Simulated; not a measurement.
Problem. KHgAs in space group P6_3/mmc (No. 194; K on 2a, Hg on 2d, As on 2c) is relaxed with DFT-PBE with PAW potentials. What lattice parameters of the conventional cell result?

Solution. a = 4.610 Å, c = 10.246 Å.

Problem. Is it a metal or does it have a gap at this level?

Solution. No gap at this level.

The workflow started from a Materials Project entry (that database holds measured and hypothetical structures alike); the Crystallography Open Database files this formula in space group No. 194, but the cells were not matched. Whether it is the stable phase at ambient conditions was not checked. The cell was relaxed with PBE under the symmetry of its start; whether a distortion lowers the energy is not shown. A small band overlap can be real or an error of a semilocal functional. Spin–orbit coupling is left out wherever it is not named.

Potentials: the later of the program's two PAW sets.
